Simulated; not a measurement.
Task: Ni₃Ge (Cu3Au type, Pm-3m) is relaxed with PBE in a plane-wave PAW code. What lattice parameters of the conventional cell result?

Result: a = 3.578 Å.

Task: Is it a metal or does it have a gap at this level?

Result: No gap at this level.

The first step of the workflow began from a Materials Project structure, measured or hypothetical; the Crystallography Open Database copy checked does not list it. Its standing as an ambient phase is unchecked. The PBE relaxation kept the symmetry of its start; whether a distortion lowers the energy is not shown. The run is not spin-polarised. Spin–orbit coupling is left out wherever it is not named.

Potentials: the later of the program's two PAW sets.
